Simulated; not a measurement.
## Al₃Ru₂ and its competing phases

All numbers below come from DFT PBE, scalar-relativistic, plane waves, PAW. Settings: cutoff 420 eV, Γ-centred meshes spaced at most about 0.3 Å⁻¹, and about 0.25 Å⁻¹ or finer for metals (2π included), Gaussian smearing. No spin polarisation.

The zero of energy is the elements' standard structures at the same level; no fitted shifts are applied.

These are static total energies at zero pressure.

The competitors are the elements and 6 reference phases of this chemical system (from databases or known types: Al13Ru4, Al2Ru, Al3Ru, Al3Ru2, Al6Ru, AlRu), relaxed at the same level; other known phases may be missing.

The candidate was reached from: random cell.

Space group P6/mmm (No. 191). a = 4.137 Å, b = 4.137 Å, c = 7.970 Å, α = 90.00°, β = 90.00°, γ = 120.00°
| atom | site | symmetry | x | y | z |
| --- | --- | --- | --- | --- | --- |
| Al | 2e | 6mm | 0.0000 | 0.0000 | 0.6743 |
| Al | 1a | 6/mmm | 0.0000 | 0.0000 | 0.0000 |
| Ru | 2d | -6m2 | 0.3333 | 0.6667 | 0.5000 |

**Question.** Is it stable, and against what?

**Answer.** Not the lowest form: another structure of the same formula lies lower. Its formation energy is 0.479 eV/atom. The lowest competing phase at this composition is this:

| phase | space group | source | share of atoms | ΔE_f (eV/atom) |
| --- | --- | --- | --- | --- |
| Al3Ru2 | I4/mmm (No. 139) | Materials Project | 1.0000 | -0.678 |

The candidate lies 1.16 eV/atom above this phase. The candidate matches no cell in the subsets of the Crystallography Open Database and the Materials Project at hand. A phase this far over the hull is unlikely to be made.
